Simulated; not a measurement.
Bi2Se3:
```xyz
5
Lattice="2.0744 1.1976 9.8267 -2.0744 1.1976 9.8267 0.0000 -2.3953 9.8267" Properties=species:S:1:pos:R:3 pbc="T T T"
Bi     0.0000     0.0000    11.7621
Bi     0.0000     0.0000    17.7179
Se     0.0000     0.0000     0.0000
Se     0.0000     0.0000     6.3417
Se     0.0000     0.0000    23.1383
```

Relaxed with r²SCAN+D4. Special points in fractions of this cell's reciprocal vectors: Γ (0.000, 0.000, 0.000); T (0.500, 0.500, 0.500); H2 (0.823, 0.177, 0.500); H0 (0.500, -0.177, 0.177); L (0.500, 0.000, 0.000); S0 (0.338, -0.338, 0.000); S2 (0.662, 0.000, 0.338); F (0.500, 0.000, 0.500).

Problem. List the band energies nearest the valence-band maximum at these points for plane-wave PAW r²SCAN+D4.

Solution. In eV from the valence-band maximum; about four levels below and three above (degenerate sets whole), none deeper than 8.9 eV; points with the same levels are listed once.

```tsv
k	below	above
Γ	-1.75 -1.75 -1.18 -1.18 0.00	0.68 1.78 1.78
T	-1.29 -1.29 -1.28 -0.33	0.89 1.98 1.98
H2	-2.64 -1.79 -0.97 -0.66	2.10 2.71 3.17
L	-2.75 -1.90 -1.25 -0.57	1.30 2.39 3.39
S0	-2.87 -1.74 -1.03 -0.66	2.11 2.92 2.98
F	-1.85 -1.67 -1.51 -1.00	1.72 2.35 2.86
```

Space group R-3m. Symmetry was held in the r²SCAN+D4 relaxation. Spin–orbit coupling is left out wherever it is not named.

Potentials: the later of the program's two PAW sets.
